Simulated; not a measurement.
# How the vibrations of PIr2 change with volume

The calculation used DFT LDA, scalar-relativistic, plane waves, PAW. Plane waves to 420 eV; Γ-centred k mesh 14×14×14; Fermi-Dirac smearing of 0.15 eV. No spin polarisation. Phonons by linear response, acoustic sum rule imposed.

The cell, relaxed at this level:
```cif
data_structure
_symmetry_space_group_name_H-M 'Fm-3m'
_symmetry_Int_Tables_number 225
_cell_length_a 5.5065
_cell_length_b 5.5065
_cell_length_c 5.5065
_cell_angle_alpha 90.000
_cell_angle_beta 90.000
_cell_angle_gamma 90.000
_cell_volume 166.96
loop_
_atom_site_label
_atom_site_type_symbol
_atom_site_symmetry_multiplicity
_atom_site_Wyckoff_symbol
_atom_site_fract_x
_atom_site_fract_y
_atom_site_fract_z
_atom_site_occupancy
P1 P 4 a 0.00000 0.00000 0.00000 1
Ir1 Ir 8 c 0.25000 0.75000 0.75000 1
```

In a metal, frequencies depend on the k mesh and the smearing, soft modes most. Spin–orbit coupling is left out, which can shift energies with elements as heavy as these.

Cells at 0.98 and 1.02 times the equilibrium volume were relaxed in shape and atoms as far as symmetry leaves them free; γ = −d ln ν / d ln V, modes matched by rank.

Question: Give the optical frequencies at Γ (cm⁻¹) at the three volumes and the mode Grüneisen parameters.

Answer:
```
0.98 V    V  1.02 V     γ  degeneracy
   195  186     178  2.33           3
   351  333     316  2.62           3
```

Question: What pressures hold the two strained cells, and what bulk modulus follows?

Answer: 6.71 GPa at 0.98 V and -5.97 GPa at 1.02 V, so B = −dP/d ln V ≈ 317 GPa.

Wall-clock times, where recorded: LDA single point (2 runs, 3 atoms), 7.5 to 7.6 s each; LDA cell relaxation (3 atoms), 38 s; LDA phonon run (3 runs), 2 to 2.1 min each. They ran on one thread of Arm Neoverse N1. Launch command: `dft run input.yaml --threads 1 --pin off --max-ram 3072MiB --backend cpu --events-out ev --progress --plain --runs-dir out`. The times give a sense of scale, and aren't a controlled comparison. The hosts were shared, and the program was a development build.
